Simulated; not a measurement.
ZrSi2 (C49 type, space group Cmcm)

```
CELL_PARAMETERS angstrom
      1.84434    -7.42919     0.00000
      1.84434     7.42919     0.00000
      0.00000     0.00000     3.66679
ATOMIC_POSITIONS crystal
  Si 0.94827 0.05173 0.75000
  Si 0.05173 0.94827 0.25000
  Si 0.24981 0.75019 0.75000
  Si 0.75019 0.24981 0.25000
  Zr 0.60584 0.39416 0.75000
  Zr 0.39416 0.60584 0.25000
```

E(V) scan at fixed shape, V₀ the volume above. The atoms relax within the cell's symmetry.

The numbers are results of r2SCAN (plane waves to 500 eV, PAW, scalar-relativistic), not measurements. k mesh 13×13×13 (Γ-centred), Fermi-Dirac smearing 0.05 eV. The energy includes the smearing's −TS. Stress and pressure are positive under compression. With the shape held, the modulus is that of even scaling; a crystal free to change shape is softer. Relaxed ZrSi2 has the space group of a phase filed in the COD or a table of measured cells, and wasn't matched to it further. ZrSi2 is run without spin polarisation. ZrSi2 was relaxed with its symmetry unable to fall. ΔE is measured from the relaxed starting cell. The last digit holds for this mesh only.

| V (Å³/atom) | ΔE (meV/atom) |
|---|---|
| 15.073 | 83.2 |
| 15.352 | 56.0 |
| 15.631 | 34.7 |
| 15.910 | 19.0 |
| 16.189 | 8.2 |
| 16.468 | 2.0 |
| 16.747 | 0.0 |
| 17.027 | 1.9 |
| 17.306 | 7.3 |
| 17.585 | withheld |
| 17.864 | 27.5 |
| 18.143 | 41.8 |
| 18.422 | 58.7 |

**Question.** Fit a third-order Birch-Murnaghan form (E₀, V₀, B₀, B₀′ free) to the given rows and predict ΔE at V = 17.585.

**Answer.** Least squares on the 12 given rows: ΔE = E₀ + (9V₀B₀/16)·y²·[2 + (B₀′ − 4)y], y = (V₀/V)^(2/3) − 1, with V₀ = 16.748 Å³/atom, B₀ = 132.6 GPa (160.2 GPa = 1 eV/Å³; the term in eV is multiplied by 1000), B₀′ = 4.21, E₀ = 0.01 meV/atom; root-mean-square residual 0.03 meV/atom. At 17.585 the fit gives 15.9 meV/atom; the calculation gives 15.9 meV/atom, the same to the digits shown. For the pressure the fit gives -5.8 GPa against the computed -5.8 GPa.

(A scan under strain: stresses follow from slopes of the energy per volume, elastic moduli from its curvatures.)
